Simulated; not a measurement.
### Question
NiTe₂ (CdI2 type, P-3m1) is relaxed with DFT-LDA with PAW potentials. What lattice parameters of the conventional cell result?

### Answer
a = 3.795 Å, c = 5.113 Å.

### Question
Give the free coordinates with the occupied sites.

### Answer
In one choice of origin and axes:

```csv
atom,site,symmetry,x,y,z
Ni,1a,-3m.,0.0000,0.0000,0.0000
Te,2d,3m.,0.3333,0.6667,0.2520
```

### Question
Is it a metal or does it have a gap at this level?

### Answer
No gap at this level.

The first step of the workflow began from a Materials Project structure, measured or hypothetical; the Crystallography Open Database files this formula in space group No. 164, but the cells were not matched. Its standing as an ambient phase is unchecked. The LDA relaxation kept the symmetry of its start; of distortions, only those at the zone centre were tested. The run is not spin-polarised. A crystal of weakly bound layers computed without a dispersion correction: the cell and the soft elastic constants depend strongly on that. Scalar-relativistic: spin–orbit coupling is off unless named, which matters more the heavier the elements.

Potentials: the later of the program's two PAW sets.
